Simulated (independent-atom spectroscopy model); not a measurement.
X-ray reflectivity of Al₂O₃ / ZnO / GaN

Calculated: specular X-ray reflectivity by Parratt recursion with Névot-Croce roughness and Henke factors; no beam divergence or background; θ is the grazing angle of incidence, not 2θ. Photon energy 8047.8 eV; layers from the top.

```csv
layer,density (g/cm³),thickness (nm),roughness of its top (nm)
Al₂O₃,3.54,8.31,0.98
ZnO,5.44,3.13,0.71
GaN,6.15,substrate,0.54
```

(θ (°), log₁₀ R): (0.100, 0.00), (0.150, -0.01), (0.200, -0.01), (0.250, -0.02), (0.300, -0.05), (0.350, -1.38), (0.400, -2.17), (0.450, -1.90), (0.500, -1.98), (0.550, -2.18), (0.600, -2.46), (0.650, -2.78), (0.700, -3.11), (0.750, -3.44), (0.800, -3.76), (0.850, -4.08), (0.900, -4.31), (0.950, -4.30), (1.000, -4.18), (1.050, -4.10), (1.100, -4.11), (1.150, -4.21), (1.200, -4.41), (1.250, -4.74), (1.300, -5.24), (1.350, -6.04), (1.400, -5.88), (1.450, -5.47), (1.500, -5.32), (1.550, -5.32), (1.600, -5.44), (1.650, -5.66), (1.700, -5.99), (1.750, -6.44), (1.800, -6.97), (1.850, -7.19), (1.900, -7.10), (1.950, -7.10), (2.000, -7.26), (2.050, -7.59), (2.100, -8.13), (2.150, -8.69), (2.200, -8.37), (2.250, -8.12), (2.300, -8.04), (2.350, -8.06), (2.400, -8.11), (2.450, -8.15), (2.500, -8.16), (2.550, -8.16), (2.600, -8.18), (2.650, -8.23), (2.700, -8.31), (2.750, -8.42), (2.800, -8.54), (2.850, -8.67), (2.900, -8.80), (2.950, -8.94)

The reflectivity stays below one half from 0.35° on. Away from its ends the grid shows 5 minima deeper than 0.02 in log₁₀ R, and log₁₀ R is -8.9 at 2.95°.
